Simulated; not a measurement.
A starting guess for GaN:

```
CELL_PARAMETERS angstrom
      2.52378     0.00000     0.00000
      0.00000     2.52378     0.00000
      0.00000     0.00000     2.52378
ATOMIC_POSITIONS crystal
  Ga 0.00000 0.00000 0.00000
  N  0.50000 0.50000 0.50000
```

What pressure does PBE in a plane-wave PAW code find here?

63.9 GPa.

Cell and atoms are relaxed under the start's symmetry. What changes?

The volume grows by 28.2 % and the energy changes by -356 meV/atom; space group Pm-3m. Structure at the end of this first relaxation, on a coarse k-mesh:
```
CELL_PARAMETERS angstrom
      2.74180     0.00000     0.00000
      0.00000     2.74180     0.00000
      0.00000     0.00000     2.74180
ATOMIC_POSITIONS crystal
  Ga 0.00000 0.00000 0.00000
  N  0.50000 0.50000 0.50000
```

A made-up cell: these elements were put on the sites of a structure type; neither database checked (COD, Materials Project) lists it. It is not the phase usual at ambient conditions (space group No. 186, 216). Symmetry was held in the PBE relaxation; its stability against distortions is not shown here.

Potentials: the later of the program's two PAW sets.
